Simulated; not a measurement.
Computed properties of CoC

CoC:
```yaml
crystal:
  lattice:
    - [0.00000, 2.11520, 2.11520]
    - [2.11520, 0.00000, 2.11520]
    - [2.11520, 2.11520, 0.00000]
  atoms:
    - { symbol: Co, position: [0.00000, 0.00000, 0.00000] }
    - { symbol: C, position: [0.25000, 0.25000, 0.25000] }
```

Space group F-43m (No. 216), zinc blende; conventional cell a = 4.230 Å, b = 4.230 Å, c = 4.230 Å, α = 90.00°, β = 90.00°, γ = 90.00°.

Method: plane-wave PAW r²SCAN. Structure relaxed to zero pressure with the same functional. Other levels are named where they apply.

**Cell and energy**

| Property | Value |
|---|---|
| Volume per atom | 9.46 Å³ |
| Density | 6.22 g/cm³ |
| Formation energy from the elements (no fitted shifts) | 640 meV/atom |

**Electronic structure**

| Property | Result |
|---|---|
| Electronic character | metallic (no gap) |
| Density of states at the Fermi level | 0.34 states/eV per atom (mean over ±0.08 eV) |

**Magnetism**

| Property | Result |
|---|---|
| Magnetic order | non-magnetic (starting moments vanished) |

**Mechanics**

| Property | Value |
|---|---|
| Bulk modulus (Birch–Murnaghan fit) | 256 GPa |
| Pressure derivative B′ | 4.2 |
| Elastic constants (relaxed ions, GPa) | C11 = 327, C12 = 220, C44 = 78.6 |
| Mechanical stability | stable (all eigenvalues of C positive) |
| Hill bulk and shear moduli | 256 and 67.5 GPa |
| Young's modulus | 186 GPa |
| Poisson's ratio | 0.38 |
| Debye temperature from the elastic constants | 523 K |

The start of the workflow was typed in or built on a structure type; neither database checked (COD, Materials Project) lists it. Its standing as an ambient phase is unchecked. Symmetry was held in the r²SCAN relaxation; its stability against distortions is not shown here. The workflow began spin-polarised and lost its moments. The volume moved by 60 % from the start of the relaxation. Its formation energy is positive at this level, so the cell may be metastable or incomplete. As this level gives no gap, shear constants depend on the k-mesh and smearing (Fermi–Dirac, 0.1 eV here). The references are the lowest solids computed at this level, not always the standard phases.

Potentials: the earlier of the program's two PAW sets. The files were generated under PBE; for other functionals the program regenerates the frozen cores, and for LDA and PBEsol the local potential too.
